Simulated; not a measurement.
## Computed properties of NbO

NbO:
```cif
data_Nb3O3
_chemical_formula_sum 'Nb3 O3'
_space_group_name_H-M_alt 'P 1'
_space_group_IT_number 1
_cell_length_a 4.19103
_cell_length_b 4.19103
_cell_length_c 4.19103
_cell_angle_alpha 90.000
_cell_angle_beta 90.000
_cell_angle_gamma 90.000
loop_
_space_group_symop_operation_xyz
  'x, y, z'
loop_
_atom_site_label
_atom_site_type_symbol
_atom_site_fract_x
_atom_site_fract_y
_atom_site_fract_z
_atom_site_occupancy
Nb1 Nb 0.00000 0.50000 0.50000 1
Nb2 Nb 0.50000 0.00000 0.50000 1
Nb3 Nb 0.50000 0.50000 0.00000 1
O1 O 0.50000 0.00000 0.00000 1
O2 O 0.00000 0.50000 0.00000 1
O3 O 0.00000 0.00000 0.50000 1
```

Space group Pm-3m (No. 221); conventional cell a = b = c = 4.1910 Å, α = β = γ = 90.00°.

Method: DFT-PBEsol with PAW potentials. The cell and atoms are relaxed at this level. Other levels are named where they apply.

### Cell and energy

```
Item                                                            Value
-----------------------------------------------------  --------------
Volume per atom                                              12.27 Å³
Density                                                    7.37 g/cm³
Formation energy from the elements (no fitted shifts)  -2089 meV/atom
```

### Electronic structure

```
Quantity                                                                     Value
------------------------------------  --------------------------------------------
Electronic character                                             metallic (no gap)
Density of states at the Fermi level  0.41 states/eV per atom (mean over ±0.08 eV)
Gap with spin–orbit coupling                                       none (metallic)
```

### Mechanics

```
Quantity                                                                       Value
--------------------------------------------  --------------------------------------
Bulk modulus (Birch–Murnaghan fit)                                           264 GPa
Pressure derivative B′                                                           4.4
Elastic constants (relaxed ions, GPa)                C11 = 578, C12 = 106, C44 = 118
Mechanical stability                          stable (all eigenvalues of C positive)
Hill bulk and shear moduli                                           264 and 157 GPa
Young's modulus                                                              392 GPa
Poisson's ratio                                                                 0.25
Debye temperature from the elastic constants                                   661 K
```

### Phonons

```
Property                                        Value
-----------------------------  ----------------------
Highest zone-centre frequency                507 cm⁻¹
Zone-centre stability          no imaginary mode at Γ
```

The workflow started from an entry of the Crystallography Open Database (COD), which files this formula under 3 space groups. Its standing as an ambient phase is unchecked. The PBEsol relaxation kept the symmetry of its start. The run is not spin-polarised. With an odd number of electrons in the cell and no spin polarisation, the count alone makes it a metal. As this level gives no gap, shear constants depend on the k-mesh and smearing (Fermi–Dirac, 0.1 eV here). As this level gives no gap, phonon frequencies hold no LO–TO term and depend on the k-mesh and smearing (Fermi–Dirac, 0.1 eV here). The references are the lowest solids computed at this level, not always the standard phases (solids in place of the gases). Spin–orbit coupling is left out wherever it is not named.

Potentials: the later of the program's two PAW sets.
